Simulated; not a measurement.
CdGeAs$_{2}$:
```cif
data_As8Cd4Ge4
_chemical_formula_sum 'Cd4 Ge4 As8'
_space_group_name_H-M_alt 'I-42d'
_space_group_IT_number 122
_space_group_name_Hall 'I -4 2bw'
_cell_length_a 5.98388
_cell_length_b 5.98388
_cell_length_c 11.31598
_cell_angle_alpha 90.000
_cell_angle_beta 90.000
_cell_angle_gamma 90.000
loop_
_atom_site_label
_atom_site_type_symbol
_atom_site_symmetry_multiplicity
_atom_site_Wyckoff_symbol
_atom_site_fract_x
_atom_site_fract_y
_atom_site_fract_z
_atom_site_occupancy
Cd1 Cd 4 b 0.00000 0.00000 0.50000 1
Ge1 Ge 4 a 0.00000 0.00000 0.00000 1
As1 As 8 d 0.25000 0.27925 0.37500 1
```
(The calculation used a cell of 8 atoms; values per cell refer to that cell.)

Relaxed at zero pressure with DFT-HSE06 with PAW potentials.

Q: The volume is raised by 6 % and shape and atoms relax at that volume. What pressure results, and how do the axes share the change?

A: -3.1 GPa; a 1.9 %, b 1.9 %, c 2.2 %; the energy rises by 16 meV/atom.

Q: The gap sampled on the k-mesh is 0.44 eV before. And after?

A: 0.10 eV.

Q: Give the new structure.

A: 
Space group I-42d (No. 122); a = 6.095 Å, b = 6.095 Å, c = 11.563 Å, α = 90.00°, β = 90.00°, γ = 90.00°

| atom | site | symmetry | x | y | z |
|---|---|---|---|---|---|
| Cd | 4b | -4.. | 0.0000 | 0.0000 | 0.5000 |
| Ge | 4a | -4.. | 0.0000 | 0.0000 | 0.0000 |
| As | 8d | .2. | 0.2500 | 0.2803 | 0.3750 |

The phase is kept; no other phase was compared at this pressure.

The cell was relaxed with HSE06 under the symmetry of its start. Spin–orbit coupling is left out wherever it is not named.

Potentials: the later of the program's two PAW sets.
